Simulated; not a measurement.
Ta2SnN in space group P6_3/mmc (No. 194; Sn on 2d, Ta on 4f, N on 2a) at seven volumes, r²SCAN in a plane-wave PAW code, shape and atoms relaxed at each. One row is withheld.

```tsv
V (Å³/atom)	P (GPa)
14.075	?
14.539	13.10
15.003	5.83
15.467	0.00
15.931	-3.87
16.395	-7.49
16.859	-10.59
```

**Question.** Fit the shown pressures and predict the withheld one.

**Answer.** P = (3/2)B₀(x^(7/2) − x^(5/2))[1 + (3/4)(B′ − 4)(x − 1)] with x = (V₀/V)^(2/3). Least squares on the six rows gives V₀ = 15.495 Å³/atom, B₀ = 165 GPa, B′ = 6.79. At V = 14.075, x = 1.0662 and P = 21.89 GPa. The run itself gave 21.53 GPa. The pressures don't follow one smooth curve: between 15.467 and 15.931 Å³/atom their slope drops abruptly, and the relaxed c axis shortens from 13.45 to 13.27 Å while a grows. B′ is thus a fit parameter across this change, not a clean property of the crystal at zero pressure.

The start of the workflow was typed in or built on a structure type; neither database checked (COD, Materials Project) lists it. Its standing as an ambient phase is unchecked. The cell was relaxed with r²SCAN under the symmetry of its start; whether a distortion lowers the energy is not shown. The run is not spin-polarised. Spin–orbit coupling is left out wherever it is not named.

Potentials: the earlier of the program's two PAW sets.
